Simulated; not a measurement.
# SiO2 with Sn replacing Si: gradients before and after relaxing the atoms

Start: a supercell of SiO2 (quartz type, P3_221) built from a Materials Project structure (computed, not necessarily an observed phase), with all atoms left at the host's positions.

```yaml
crystal:
  lattice:
    - [-7.37484, 4.25786, 5.43163]
    - [7.37484, -4.25786, 5.43163]
    - [2.45828, 4.25786, -5.43163]
  atoms:
    - { symbol: Sn, position: [0.40107, 0.16667, 0.23440] }
    - { symbol: Si, position: [0.90107, 0.66667, 0.23440] }
    - { symbol: Si, position: [0.90107, 0.16667, 0.73440] }
    - { symbol: Si, position: [0.40107, 0.66667, 0.73440] }
    - { symbol: Si, position: [0.26560, 0.26560, 0.53120] }
    - { symbol: Si, position: [0.76560, 0.76560, 0.53120] }
    - { symbol: Si, position: [0.76560, 0.26560, 0.03120] }
    - { symbol: Si, position: [0.26560, 0.76560, 0.03120] }
    - { symbol: Si, position: [0.33333, 0.56773, 0.23440] }
    - { symbol: Si, position: [0.83333, 0.06773, 0.23440] }
    - { symbol: Si, position: [0.83333, 0.56773, 0.73440] }
    - { symbol: Si, position: [0.33333, 0.06773, 0.73440] }
    - { symbol: O, position: [0.63963, 0.34618, 0.43799] }
    - { symbol: O, position: [0.13963, 0.84618, 0.43799] }
    - { symbol: O, position: [0.13963, 0.34618, 0.93799] }
    - { symbol: O, position: [0.63963, 0.84618, 0.93799] }
    - { symbol: O, position: [0.86831, 0.73403, 0.72118] }
    - { symbol: O, position: [0.36831, 0.23403, 0.72118] }
    - { symbol: O, position: [0.36831, 0.73403, 0.22118] }
    - { symbol: O, position: [0.86831, 0.23403, 0.22118] }
    - { symbol: O, position: [0.31379, 0.24152, 0.34083] }
    - { symbol: O, position: [0.81379, 0.74152, 0.34083] }
    - { symbol: O, position: [0.81379, 0.24152, 0.84083] }
    - { symbol: O, position: [0.31379, 0.74152, 0.84083] }
    - { symbol: O, position: [0.52704, 0.59931, 0.34083] }
    - { symbol: O, position: [0.02704, 0.09931, 0.34083] }
    - { symbol: O, position: [0.02704, 0.59931, 0.84083] }
    - { symbol: O, position: [0.52704, 0.09931, 0.84083] }
    - { symbol: O, position: [0.35287, 0.48715, 0.72118] }
    - { symbol: O, position: [0.85287, 0.98715, 0.72118] }
    - { symbol: O, position: [0.85287, 0.48715, 0.22118] }
    - { symbol: O, position: [0.35287, 0.98715, 0.22118] }
    - { symbol: O, position: [0.29836, 0.59181, 0.43799] }
    - { symbol: O, position: [0.79836, 0.09181, 0.43799] }
    - { symbol: O, position: [0.79836, 0.59181, 0.93799] }
    - { symbol: O, position: [0.29836, 0.09181, 0.93799] }
```

Sites (sets of like atoms) are named by element and the number of their first atom in this list.

Level of theory: DFT, PBE, plane waves and PAW, scalar-relativistic, 420 eV cutoff, Γ-centred 3×3×4 k-points, Fermi–Dirac smearing 0.01 eV.

The largest force at the start is 20 eV/Å. Relaxing the ions at fixed cell moves them by 0.470 Å at most (atom 21, O) and 0.196 Å rms.

| site | atom | moved (Å) | first shell before | first shell after | V_zz before (10²¹ V/m²) | η before |
| --- | --- | --- | --- | --- | --- | --- |
| Sn | 1 | 0.133 | 4 O at 1.61–1.62 Å | 4 O at 1.93–1.94 Å | 3.17 | 0.66 |
| Si3 | 3 | 0.063 | 4 O at 1.61–1.62 Å | 4 O at 1.61–1.63 Å | 0.80 | 0.61 |
| Si4 | 4 | 0.097 | 4 O at 1.61–1.62 Å | 4 O at 1.62–1.63 Å | 0.80 | 0.57 |
| Si6 | 6 | 0.086 | 4 O at 1.61–1.62 Å | 4 O at 1.62–1.64 Å | 0.79 | 0.60 |
| Si10 | 10 | 0.089 | 4 O at 1.61–1.62 Å | 4 O at 1.62 Å | 0.81 | 0.67 |
| Si11 | 11 | 0.135 | 4 O at 1.61–1.62 Å | 4 O at 1.62–1.64 Å | -0.91 | 0.54 |
| Si12 | 12 | 0.227 | 4 O at 1.61–1.62 Å | 4 O at 1.62–1.63 Å | 0.89 | 0.35 |
| O13 | 13 | 0.381 | 1 Si at 1.61 Å, 1 Sn at 1.62 Å, angle 143° | 1 Si at 1.62 Å, 1 Sn at 1.94 Å, angle 128° | 8.07 | 0.19 |
| O21 | 21 | 0.470 | 1 Sn at 1.61 Å, 1 Si at 1.62 Å, angle 143° | 1 Si at 1.62 Å, 1 Sn at 1.93 Å, angle 126° | 8.09 | 0.19 |
| O26 | 26 | 0.170 | 2 Si at 1.61–1.62 Å, angle 143° | 2 Si at 1.62 Å, angle 138° | 9.20 | 0.21 |
| O32 | 32 | 0.331 | 1 Si at 1.61 Å, 1 Sn at 1.62 Å, angle 143° | 1 Si at 1.62 Å, 1 Sn at 1.94 Å, angle 128° | 8.07 | 0.19 |
| O36 | 36 | 0.455 | 1 Sn at 1.61 Å, 1 Si at 1.62 Å, angle 143° | 1 Si at 1.62 Å, 1 Sn at 1.93 Å, angle 129° | 8.09 | 0.20 |

Q: How do the gradients change?

A: 

```tsv
site	atom	V_zz after	η after	change of V_zz
Sn	1	3.94	0.57	–
Si3	3	-0.34	0.15	–
Si4	4	1.03	0.54	+0.23
Si6	6	0.52	0.80	-0.27
Si10	10	-0.65	0.93	–
Si11	11	-0.94	0.28	-0.03
Si12	12	-1.04	0.57	–
O13	13	9.55	0.64	+1.48
O21	21	9.74	0.58	+1.65
O26	26	8.76	0.33	-0.44
O32	32	10.01	0.63	+1.94
O36	36	10.01	0.54	+1.92
```

The largest change of V_zz along a kept axis is on O32, from 8.07 to 10.01. The whole tensor moves most on Sn, by 6.20 along its most changed direction. In per cent, |V_zz| changes by -35 to +28 on Si, -5 to +24 on O (all sites that start above 0.5, bar those whose gradient vanishes or changes sign or whose main axis turns by over 40°). Where |V_zz| stays above 0.1 and the axes keep their order, η moves most on O13, from 0.19 to 0.64. On Si11 V_xx and V_yy change places (or their axes turn by over 50°), so the two values of η hide a larger change. On Sn, Si12, Si10, Si3 the largest principal value lies along another axis in the second run, so the two V_zz can't be compared directly. The table leaves out 24 of the 36 sites, with |V_zz| up to 9.83; their tensors move by 2.11 at most along any direction. The statements above cover all sites. The host's own positions weren't relaxed first, so part of the change far from the defect can be the host's relaxation.

The defect repeats with the cell of 36 atoms, so it feels its images: sites between two images don't show the values beside a lone defect, and zeros or small values of η there can come from the images' arrangement. O and Si carry a gradient in the pure host already, so the values there aren't the defect's effect alone. Without spin–orbit coupling (the program notes it for Sn) the gradients can shift by some per cent, and by up to a factor of two, as the program warns.
Before: The cell keeps the host's lattice, where the PBE pressure is 21 GPa. The neighbours have not yet relaxed around the defect (largest force 20 eV/Å), so the values at and beside it are those of a strained start, not of the defect in a real crystal.

Time and hardware: of two timed runs behind this (inputs of 36 atoms), the shorter took 3.2 min of wall time and the longer 13 min, on one thread of Arm Neoverse V2. Launch command: `dft run input.yaml --threads 1 --pin off --max-ram 3072MiB --backend cpu --events-out ev --progress --plain --runs-dir out`. The machines were shared with other jobs. The program was a development build.
